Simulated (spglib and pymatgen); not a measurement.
Space group P4₂/mnm (No. 136); a = b = 6.4052 Å, c = 4.1843 Å, α = β = γ = 90.00°

```csv
atom,site,symmetry,x,y,z
Ca,2a,m.mm,0.0000,0.0000,0.0000
Cl,4f,m.2m,0.3032,0.3032,0.0000
```

Problem. Do the factor-group analysis of the Γ-point phonons.

Solution. Point group 4/mmm, 6 atoms in the primitive cell, 18 modes. Γ = A1g + A2g + B1g + B2g + Eg + 2A2u + 2B1u + 4Eu. Acoustic: A2u + Eu. IR active: A2u + 3Eu. Raman active: A1g + B1g + B2g + Eg. Silent: A2g + 2B1u. (Labels as in phonopy's character tables, standard setting.)

Problem. State what symmetry allows for the dielectric, piezoelectric and elastic tensors.

Solution. 
```
Quantity                                                                               Result
------------------------  -------------------------------------------------------------------
Point group                                                                             4/mmm
Centre of inversion                                                                       yes
Chiral (Sohncke) group                                                                     no
Spontaneous polarisation                                                            forbidden
Dielectric tensor                                       2 independent; non-zero ε11, ε22, ε33
Piezoelectric tensor                                                                 all zero
Elastic tensor            6 independent; non-zero C11, C12, C13, C22, C23, C33, C44, C55, C66
```

(Cartesian frame: a along x, b in the xy plane; Voigt indices.)

The structure is the DFT-relaxed one (GGA, GGA+U or r2SCAN) of Materials Project entry mp-22904. By spglib and pymatgen, symprec 0.01 Å.
